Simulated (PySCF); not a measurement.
What different calculations give for C2H6Te (SMILES C[Te]C)

```json
[
 {"quantity": "dipole moment", "value": "1.22 D", "level": "PBE/def2-TZVPD, PySCF", "conditions": "[1]"},
 {"quantity": "dipole moment", "value": "1.28 D", "level": "PBE0/def2-TZVPD, PySCF", "conditions": "[1]"},
 {"quantity": "highest occupied level", "value": "-4.68 eV", "level": "PBE/def2-TZVPD, PySCF", "conditions": "[1]"},
 {"quantity": "highest occupied level", "value": "-5.71 eV", "level": "PBE0/def2-TZVPD, PySCF", "conditions": "[1]"},
 {"quantity": "mean static polarisability", "value": "73.8 bohr³", "level": "PBE/def2-TZVPD, PySCF", "conditions": "[1]"},
 {"quantity": "mean static polarisability", "value": "71.6 bohr³", "level": "PBE0/def2-TZVPD, PySCF", "conditions": "[1]"},
 {"quantity": "orbital gap", "value": "3.22 eV", "level": "PBE/def2-TZVPD, PySCF", "conditions": "[1]"},
 {"quantity": "orbital gap", "value": "5.01 eV", "level": "PBE0/def2-TZVPD, PySCF", "conditions": "[1]"}
]
```

[1] gas phase, geometry B3LYP-D3(BJ)/def2-SVP.

Read each number with its level of theory.
